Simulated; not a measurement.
A starting guess for PtC:

```
CELL_PARAMETERS angstrom
      0.00000     2.23404     2.23404
      2.23404     0.00000     2.23404
      2.23404     2.23404     0.00000
ATOMIC_POSITIONS crystal
  Pt 0.00000 0.00000 0.00000
  C  0.50000 0.50000 0.50000
```

**Question.** What pressure does r²SCAN (plane waves, PAW) find here?

**Answer.** -3.9 GPa.

**Question.** Cell and atoms are relaxed under the start's symmetry. What changes?

**Answer.** The volume shrinks by 1.4 % and the energy changes by -2 meV/atom; space group Fm-3m. Structure at the end of this first relaxation, on a coarse k-mesh:
```
CELL_PARAMETERS angstrom
      0.00000     2.22326     2.22326
      2.22326     0.00000     2.22326
      2.22326     2.22326     0.00000
ATOMIC_POSITIONS crystal
  Pt 0.00000 0.00000 0.00000
  C  0.50000 0.50000 0.50000
```

The start of the workflow was typed in or built on a structure type; neither database checked (COD, Materials Project) lists it. Its standing as an ambient phase is unchecked. The r²SCAN relaxation kept the symmetry of its start; its stability against distortions is not shown here. The run is not spin-polarised. Its formation energy is positive at this level, so the cell may be metastable or incomplete. Spin–orbit coupling is left out wherever it is not named.

Potentials: the earlier of the program's two PAW sets. The files were generated under PBE; for other functionals the program regenerates the frozen cores, and for LDA and PBEsol the local potential too.
